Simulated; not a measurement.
Sheets of one type (P4/mbm), DFT-PBE with PAW potentials; HSE06 gaps on those cells.

```
layer  a (Å)
-----  -----
La     6.449
Ti       [?]
W      4.947
Zr     5.574
Yb     7.225
Mg     5.844
V      4.601
```

Some entries are withheld; supply them.


- Ti, a (Å): 5.087

Caveat: open 4f shells can settle in a state that is not the lowest. Began spin-polarised and lost the moments: Yb, P4/mbm layer; V, P4/mbm layer. All cells were relaxed under the symmetry of their starts (and spin orders); stability against distortions was not tested throughout. Rows with no word on spin ran without spin polarisation. No Hubbard U is applied. Spin–orbit coupling is left out wherever it is not named. Constructed layers (a layer type filled with these elements): La, P4/mbm layer; Ti, P4/mbm layer; W, P4/mbm layer; Zr, P4/mbm layer; Yb, P4/mbm layer; Mg, P4/mbm layer; V, P4/mbm layer.

Potentials: the later of the program's two PAW sets.
